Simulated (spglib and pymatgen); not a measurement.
```cif
data_As2CaCd2
_chemical_formula_sum 'Ca1 Cd2 As2'
_space_group_name_H-M_alt 'P-3m1'
_space_group_IT_number 164
_space_group_name_Hall '-P 3 2"'
_cell_length_a 4.41388
_cell_length_b 4.41388
_cell_length_c 7.20606
_cell_angle_alpha 90.000
_cell_angle_beta 90.000
_cell_angle_gamma 120.000
loop_
_atom_site_label
_atom_site_type_symbol
_atom_site_symmetry_multiplicity
_atom_site_Wyckoff_symbol
_atom_site_fract_x
_atom_site_fract_y
_atom_site_fract_z
_atom_site_occupancy
Ca1 Ca 1 a 0.00000 0.00000 0.00000 1
Cd1 Cd 2 d 0.66667 0.33333 0.36675 1
As1 As 2 d 0.33333 0.66667 0.23766 1
```

Do the factor-group analysis of the Γ-point phonons.

Point group -3m, 5 atoms in the primitive cell, 15 modes. Γ = 2A1g + 2Eg + 3A2u + 3Eu. Acoustic: A2u + Eu. IR active: 2A2u + 2Eu. Raman active: 2A1g + 2Eg. Silent: none. (Labels as in phonopy's character tables, standard setting.)

Coordinates from mp-7067 of the Materials Project (computed, not measured). (spglib and pymatgen; tolerance 0.01 Å.)
